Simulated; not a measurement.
Input file for the program:

Input:
```yaml
crystal:
  lattice:
    - [0.0, 2.3186778001, 2.3186778001]
    - [2.3186778001, 0.0, 2.3186778001]
    - [2.3186778001, 2.3186778001, 0.0]
  atoms:
    - { symbol: Re, position: [0.0, 0.0, 0.0] }
    - { symbol: C, position: [0.75, 0.75, 0.75] }
kpoints:
  mp_grid: { grid: [15, 15, 15] }
basis: { xc_grid: 2 }
hamiltonian:
  xc: pbe
  pseudopotentials: { paw: { folder: ./paw }, kind: paw }
scf:
  occupations: { method: gaussian, width: 0.05 }
relax:
  f_tol: 0.01
  max_steps: 60
  cell: { stress_tol: 0.015 }
output: { eigenvalues: true }
```

Output (shortened):

```
Pseudopotential: Re, paw, valence charge 15
Pseudopotential: C, paw, valence charge 4
Functional definition: PBE
Crystal: 2 atoms, lattice volume = 24.932 Å³
Basis set: ecut = 420 eV, 531 PW (Γ), exchange–correlation on 48×48×48 points (8 copies of the dense FFT grid, shifted against one another)
Bands: 14, of which v1, the nominal top of the filled ones, is band 10 counted from 1 (9 counted from 0)
Symmetry: 24 space group operations
Space group: F-43m (ITA 216), of the structure as read, at distance tolerance 2.9e-5 Å
k-points: 120 of 3375 (time reversal used)
SCF iter   1: F=—  HF=-11119.866265 eV  |F-HF|=—  |Δ(HF+E_count)|=         —  Δρ=1.15e-1  dr2=4.40e0  ethr=3.10e-3  ⟨swp⟩=4.8  Hψ=7999  notcnv=0
preconditioner: auto → none
SCF iter   2: F=—  HF=-11119.306683 eV  |F-HF|=—  |Δ(HF+E_count)|=   5.60e-1  Δρ=7.91e-2  dr2=2.14e0  ethr=3.10e-3  ⟨swp⟩=2.0  Hψ=3081  notcnv=0  defer=24
SCF iter   3: F=—  HF=-11118.774713 eV  |F-HF|=—  |Δ(HF+E_count)|=   5.32e-1  Δρ=4.94e-3  dr2=3.14e-3  ethr=3.10e-3  ⟨swp⟩=2.5  Hψ=2931  notcnv=0  defer=24
SCF iter   4: F=—  HF=-11118.776665 eV  |F-HF|=—  |Δ(HF+E_count)|=   1.95e-3  Δρ=1.22e-3  dr2=2.33e-4  ethr=1.65e-5  ⟨swp⟩=2.9  Hψ=4250  notcnv=0  defer=25
SCF iter   5: F=—  HF=-11118.776705 eV  |F-HF|=—  |Δ(HF+E_count)|=   4.08e-5  Δρ=1.39e-4  dr2=1.65e-6  ethr=1.23e-6  ⟨swp⟩=2.2  Hψ=2342  notcnv=0  defer=25
SCF iter   6: F=—  HF=-11118.776707 eV  |F-HF|=—  |Δ(HF+E_count)|=   1.22e-6  Δρ=2.00e-5  dr2=3.61e-8  ethr=5.26e-10  ⟨swp⟩=6.9  Hψ=8152  notcnv=0
SCF iter   7: F=-11118.776707 eV  HF=-11118.776707 eV  |F-HF|=1.16e-10  |Δ(HF+E_count)|=   3.99e-8  Δρ=2.06e-6  dr2=6.04e-10  ethr=1.90e-10  ⟨swp⟩=2.0  Hψ=5530  notcnv=0
SCF 1 converged in 7 iterations: F = -11118.776707 eV  dr2 = 6.04e-10
relax step   1: F+E_penalty+E_count = -11118.77670669 eV  Δ(F+E_penalty+E_count) = +0.000e0 eV  max|allowed force component| = 4.256e-16 eV/Å  Δτ_max = 0.0000 Å  P = -0.034 GPa  Ω = 24.932 Å³  (7 SCF iters, dr2 threshold 1.00e-7 eV, accepted)
Crystal: 2 atoms, lattice volume = 24.928 Å³
iter 1 solved again at ethr=1.70e-9 eV; its pass at ethr=3.10e-3 eV (dr2=3.22e-7 eV) is discarded
SCF iter   1: F=—  HF=-11118.776710 eV  |F-HF|=—  |Δ(HF+E_count)|=         —  Δρ=3.16e-5  dr2=3.13e-7  ethr=1.70e-9  ⟨swp⟩=1.0  Hψ=8583  notcnv=0
preconditioner: auto → none
SCF iter   2: F=—  HF=-11118.776711 eV  |F-HF|=—  |Δ(HF+E_count)|=   9.44e-7  Δρ=1.13e-5  dr2=4.02e-8  ethr=1.65e-9  ⟨swp⟩=1.6  Hψ=1912  notcnv=0
iter 3 did not close the SCF: its close was put off for the readings that it lacked (scf_convergence_deferred on its scf_iter line)
SCF iter   3: F=-11118.776711 eV  HF=-11118.776711 eV  |F-HF|=6.55e-11  |Δ(HF+E_count)|=   9.21e-9  Δρ=1.43e-6  dr2=3.25e-10  ethr=2.12e-10  ⟨swp⟩=1.9  Hψ=2027  notcnv=0
iter 4 did not close the SCF: its close was put off for the readings that it lacked (scf_convergence_deferred on its scf_iter line)
SCF iter   4: F=-11118.776711 eV  HF=-11118.776711 eV  |F-HF|=0.00e0  |Δ(HF+E_count)|=  5.46e-11  Δρ=2.92e-7  dr2=8.62e-12  ethr=1.71e-12  ⟨swp⟩=2.5  Hψ=2349  notcnv=0
iter 5 did not close the SCF: its close was put off for the readings that it lacked (scf_convergence_deferred on its scf_iter line)
SCF iter   5: F=-11118.776711 eV  HF=-11118.776711 eV  |F-HF|=1.82e-12  |Δ(HF+E_count)|=  5.46e-12  Δρ=2.38e-8  dr2=3.58e-14  ethr=1.00e-12  ⟨swp⟩=1.0  Hψ=1680  notcnv=0
iter 6 did not close the SCF: its close was put off for the readings that it lacked (scf_convergence_deferred on its scf_iter line)
SCF iter   6: F=-11118.776711 eV  HF=-11118.776711 eV  |F-HF|=5.46e-12  |Δ(HF+E_count)|=  7.28e-12  Δρ=3.85e-9  dr2=1.53e-15  ethr=1.00e-12  ⟨swp⟩=1.0  Hψ=1680  notcnv=0
SCF iter   7: F=-11118.776711 eV  HF=-11118.776711 eV  |F-HF|=1.82e-12  |Δ(HF+E_count)|=  3.64e-12  Δρ=1.20e-9  dr2=1.36e-16  ethr=1.00e-12  ⟨swp⟩=1.0  Hψ=3840  notcnv=0
SCF 2 converged in 7 iterations: F = -11118.776711 eV  dr2 = 1.36e-16
relax step   2: F+E_penalty+E_count = -11118.77671085 eV  Δ(F+E_penalty+E_count) = -4.163e-6 eV  max|allowed force component| = 3.516e-16 eV/Å  Δτ_max = 0.0000 Å  P = +0.005 GPa  Ω = 24.928 Å³  energy of the carried Pulay correction = +3.853e-6 eV  (7 SCF …
Crystal: 2 atoms, lattice volume = 24.928 Å³
iter 1 solved again at ethr=4.67e-8 eV; its pass at ethr=3.10e-3 eV (dr2=8.88e-6 eV) is discarded
SCF iter   1: F=—  HF=-11118.776709 eV  |F-HF|=—  |Δ(HF+E_count)|=         —  Δρ=5.99e-7  dr2=8.61e-11  ethr=4.67e-8  ⟨swp⟩=3.0  Hψ=12848  notcnv=0
preconditioner: auto → none
SCF iter   2: F=—  HF=-11118.776711 eV  |F-HF|=—  |Δ(HF+E_count)|=   1.53e-6  Δρ=3.95e-7  dr2=4.32e-11  ethr=1.00e-12  ⟨swp⟩=3.1  Hψ=3840  notcnv=0
SCF iter   3: F=—  HF=-11118.776711 eV  |F-HF|=—  |Δ(HF+E_count)|=  1.27e-11  Δρ=2.31e-7  dr2=1.40e-11  ethr=1.00e-12  ⟨swp⟩=1.0  Hψ=1680  notcnv=0
SCF iter   4: F=—  HF=-11118.776711 eV  |F-HF|=—  |Δ(HF+E_count)|=  3.64e-12  Δρ=1.33e-7  dr2=4.34e-12  ethr=1.00e-12  ⟨swp⟩=1.0  Hψ=1680  notcnv=0
SCF iter   5: F=—  HF=-11118.776711 eV  |F-HF|=—  |Δ(HF+E_count)|=  7.28e-12  Δρ=1.10e-7  dr2=2.93e-12  ethr=1.00e-12  ⟨swp⟩=1.0  Hψ=1680  notcnv=0
iter 6 did not close the SCF: its close was put off for the readings that it lacked (scf_convergence_deferred on its scf_iter line)
SCF iter   6: F=-11118.776711 eV  HF=-11118.776711 eV  |F-HF|=0.00e0  |Δ(HF+E_count)|=  3.64e-12  Δρ=4.65e-8  dr2=5.06e-13  ethr=1.00e-12  ⟨swp⟩=1.0  Hψ=1680  notcnv=0
iter 7 did not close the SCF: its close was put off for the readings that it lacked (scf_convergence_deferred on its scf_iter line)
SCF iter   7: F=-11118.776711 eV  HF=-11118.776711 eV  |F-HF|=0.00e0  |Δ(HF+E_count)|=  1.82e-12  Δρ=1.91e-8  dr2=7.48e-14  ethr=1.00e-12  ⟨swp⟩=1.0  Hψ=1680  notcnv=0
iter 8 did not close the SCF: its close was put off for the readings that it lacked (scf_convergence_deferred on its scf_iter line)
SCF iter   8: F=-11118.776711 eV  HF=-11118.776711 eV  |F-HF|=1.82e-12  |Δ(HF+E_count)|=  1.82e-12  Δρ=2.33e-8  dr2=1.23e-13  ethr=1.00e-12  ⟨swp⟩=1.0  Hψ=1680  notcnv=0
iter 9 did not close the SCF: its close was put off for the readings that it lacked (scf_convergence_deferred on its scf_iter line)
SCF iter   9: F=-11118.776711 eV  HF=-11118.776711 eV  |F-HF|=1.82e-12  |Δ(HF+E_count)|=  1.82e-12  Δρ=8.32e-9  dr2=1.54e-14  ethr=1.00e-12  ⟨swp⟩=1.0  Hψ=1680  notcnv=0
SCF iter  10: F=-11118.776711 eV  HF=-11118.776711 eV  |F-HF|=3.64e-12  |Δ(HF+E_count)|=  1.82e-12  Δρ=3.88e-10  dr2=2.97e-17  ethr=1.00e-12  ⟨swp⟩=2.1  Hψ=4744  notcnv=0
SCF 3 converged in 10 iterations: F = -11118.776711 eV  dr2 = 2.97e-17
relax step   3: F+E_penalty+E_count = -11118.77671085 eV  Δ(F+E_penalty+E_count) = -3.638e-12 eV  max|allowed force component| = 3.886e-16 eV/Å  Δτ_max = 0.0000 Å  P = +0.005 GPa  Ω = 24.928 Å³  stress off target by 4.68e-3 GPa  SCF on the basis re-selected …
basis re-selected at this cell: Δ(F+E_penalty+E_count) = -3.638e-12 eV, ΔP =  0.000 GPa vs the last step
the relaxation is at rest under the 24 symmetry operations that the run kept from its start: a minimum is not shown …
SCF converged after 10 iterations
Stability not checked: this state was not tested for a lower state beside it, because too few of the mixer's solves of this state at the end of the SCF gave a …
Free energy (F): -11118.776711 eV
Harris-Foulkes:  -11118.776711 eV  (|F-HF|=3.64e-12)
Internal energy: -11118.773907 eV  (E = F + TS)
E sigma→0 (E₀):  -11118.775309 eV
Entropy (-TS):   -0.002804 eV (-1.402 meV/atom)
Fermi energy:    16.907007 eV
--- Per-component energies (eV) ---
  E_band       = -150.830861
  E_kinetic    = 608.036659
  E_local      = -1161.807680  (includes V_loc(G=0)·N_el)
  E_nonlocal   = 105.356326
  E_hartree    = 401.441326
  E_xc         = -402.117127
  E_vxc        = -346.143764  (∫ρ·V_xc dr)
  E_paw        = -8804.674910  (= ΣΔE_a)
  E_vpaw       = -159.155131  (= ΣTr[D̂ρ^β])
  E_aug_tail   = 0.000079  (compensation charges beyond the density's cutoff)
  E_ewald      = -1865.008579
  E_smearing   = -0.002804  (= −TS)
  E_closure    = 0.000000  (closes the sum)
  Σ components = -11118.776711   (vs F -11118.776711, Δ=0.00e0)
  [band-id]    e_kinetic+e_local+e_nonlocal+2·e_hartree+e_vxc+e_vpaw+e_augmentation_tail = -150.830861   (vs E_band -150.830861, Δ=3.21e-8)
--- Forces (eV/Å), atoms counted from 1 ---
  atom   1  Re     0.00000000     0.00000000     0.00000000
  atom   2  C      0.00000000     0.00000000     0.00000000
  max |Σ_I F_I| component: 2.04e-16 eV/Å
--- Stress (GPa, compression-positive) ---
        0.004684       0.000000       0.000000
        0.000000       0.004684       0.000000
        0.000000       0.000000       0.004684
  P = ⅓ Tr σ = 0.0047 GPa (0.047 kbar)
--- Band table (eV; the first three rows and the last of 120) ---
  k-point 0: bands = ["-63.4025", "-25.2226", "-25.2226", "-25.2226", "3.0831", "11.0427", "11.0427", "11.0427", "16.2871", "16.2871", "20.0930", "24.4330", "24.4330", "24.4330"]
  k-point 1: bands = ["-63.4020", "-25.2335", "-25.2243", "-25.2243", "3.1681", "10.9756", "11.0883", "11.0883", "16.2459", "16.2459", "20.2975", "24.2640", "24.4677", "24.4677"]
  k-point 2: bands = ["-63.4007", "-25.2641", "-25.2290", "-25.2290", "3.4106", "10.8149", "11.2131", "11.2131", "16.1572", "16.1572", "20.8194", "23.8287", "24.4917", "24.4917"]
  k-point 119: bands = ["-63.3879", "-25.4063", "-25.3727", "-25.3161", "5.7730", "10.8076", "12.0821", "13.6141", "14.7550", "16.5584", "17.9975", "20.0867", "21.9007", "28.8509"]
--- Relaxed structure (2 steps of the walk, 2 accepted, 1 SCFs on fresh bases) ---
  F+E_penalty+E_count = -11118.77671085 eV   max|allowed force component| = 3.886e-16 eV/Å   (the final SCF, on the basis selected at the relaxed cell)
  cell:  # Å, volume = 24.9282 Å³
    - [0.0, 2.318571754396306, 2.318571754396306]
    - [2.318571754396306, 0.0, 2.318571754396306]
    - [2.318571754396306, 2.318571754396306, 0.0]
  atoms:
    - { symbol: Re, position: [0.0, 0.0, 0.0] }
    - { symbol: C, position: [0.7500000000000001, 0.7500000000000001, 0.7500000000000001] }
```

Cost: about 30 core-seconds (a rough figure) on shared cores.

The start of the workflow was typed in or built on a structure type; neither database checked (COD, Materials Project) lists it. Whether it is the stable phase at ambient conditions was not checked. Symmetry was held in the PBE relaxation; whether a distortion lowers the energy is not shown. The run is not spin-polarised. Its formation energy is positive at this level, so the cell may be metastable or incomplete. Spin–orbit coupling is left out wherever it is not named.

Potentials: the earlier of the program's two PAW sets.

The program is a plane-wave DFT code.
